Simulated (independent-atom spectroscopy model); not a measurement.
**ZrTlF₅: electron backscattering and penetration**

Material: ZrTlF₅, density 6.205 g/cm³ (from a DFT-relaxed cell). Monte Carlo simulation with 6000 electron tracks, free-atom Dirac elastic cross sections and the Joy-Luo stopping power; no straggling, secondaries or channelling.

Beam tilt 0° from the normal.

```csv
beam (keV),backscatter coefficient,mean exit energy / beam energy,depth holding 99 % of tracks (nm),median deposition depth (nm),radius holding 90 % of exits (nm)
3,0.33,0.70,89,26,40
10,0.36,0.72,520,160,260
20,0.37,0.73,1600,460,810
```

Run: 0.94 s of CPU time on 1 thread of Intel(R) Xeon(R) Processor @ 2.60GHz (shared host), peak memory 0.87 GiB.
